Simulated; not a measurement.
Consider the following.

BaO2:
Space group I4/mmm (No. 139); a = b = 3.7736 Å, c = 6.7546 Å, α = β = γ = 90.00°

```tsv
atom	site	symmetry	x	y	z
Ba	2a	4/mmm	0.0000	0.0000	0.0000
O	4e	4mm	0.0000	0.0000	0.3912
```
(The calculation used a cell of 3 atoms; values per cell refer to that cell.)

This is the PBEsol-relaxed structure.

All from PBEsol (plane waves, PAW), unless another level is named. Predict the HSE06 gap on the PBEsol cell.

3.78 eV.

Predict the gap with spin–orbit coupling.

2.05 eV.

What about the electron effective mass with spin–orbit coupling?

0.43, 0.43, 1.5 mₑ (principal values).

And the valence-band maximum?

at M.

The workflow started from a Materials Project entry (that database holds measured and hypothetical structures alike); the Crystallography Open Database files this formula in space group No. 139, but the cells were not matched. Whether it is the stable phase at ambient conditions was not checked. The PBEsol relaxation kept the symmetry of its start; whether a distortion lowers the energy is not shown. Spin–orbit coupling is left out wherever it is not named.

Potentials: the later of the program's two PAW sets.
